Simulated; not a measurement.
An input:

Input:
```yaml
crystal:
  lattice:
    - [-4.8583335104, 4.8583335104, 1.6836718834]
    - [4.8583335104, -4.8583335104, 1.6836718834]
    - [4.8583335104, 4.8583335104, -1.6836718834]
  atoms:
    - { symbol: Ta, position: [0.0, 0.0, 0.0] }
    - { symbol: As, position: [0.7136439249, 0.051781539, 0.7654254639] }
    - { symbol: As, position: [0.948218461, 0.7136439249, 0.6618623859] }
    - { symbol: As, position: [0.2863560751, 0.948218461, 0.2345745361] }
    - { symbol: As, position: [0.051781539, 0.2863560751, 0.3381376141] }
    - { symbol: Ta, position: [0.6316938124, 0.3056734961, 0.9373673084] }
    - { symbol: Ta, position: [0.6943265039, 0.6316938124, 0.3260203163] }
    - { symbol: Ta, position: [0.3683061876, 0.6943265039, 0.0626326916] }
    - { symbol: Ta, position: [0.3056734961, 0.3683061876, 0.6739796837] }
kpoints:
  mp_grid: { grid: [13, 13, 13] }
  band_path:
    path:
      - [[0.0, 0.0, 0.0], [0.0, 0.0, 0.5], [-0.5, 0.5, 0.5], [0.0, 0.0, 0.0], [0.2800248107, 0.2800248107, -0.2800248107]]  # Γ-X-M-Γ-Z
      - [[-0.2800248107, 0.7199751893, 0.2800248107], [-0.5, 0.5, 0.5]]  # Z_0-M
      - [[0.0, 0.0, 0.5], [0.25, 0.25, 0.25], [0.0, 0.5, 0.0], [0.0, 0.0, 0.0]]  # X-P-N-Γ
    npoints: 14
basis: { xc_grid: 2 }
hamiltonian:
  xc: lda
  pseudopotentials: { kind: paw }
scf:
  n_extra_bands: 18
  convergence: { dr2_threshold: 0.0000000001 }
  occupations: { method: gaussian, width: 0.05 }
checkpoint: { write: metal.run }
output:
  forces: true
  stress: true
  eigenvalues: true
  cutoff_correction: 700 eV
  dos:
    e_range: [-15.0, 12.0]
    de: 0.05
    nscf_kmesh: { grid: [19, 19, 19] }
    projected: { site_lists: { cell: [As, Ta] } }
```

**Question.** How many symmetry operations and irreducible k-points will the run report?

**Answer.** 8 operations, 301 of 2197 k-points.

**Question.** With a cutoff of 420 eV, how many plane waves at Γ?

**Answer.** 3121.

It took around 12 core-minutes (rough) on shared server cores.

Space group I4/m. The workflow started from an entry of the Crystallography Open Database (COD). Its standing as an ambient phase is unchecked. The LDA relaxation kept the symmetry of its start; whether a distortion lowers the energy is not shown. The run is not spin-polarised. Scalar-relativistic: spin–orbit coupling is off unless named, which matters more the heavier the elements.

Potentials: the later of the program's two PAW sets.

The program is a plane-wave DFT code.
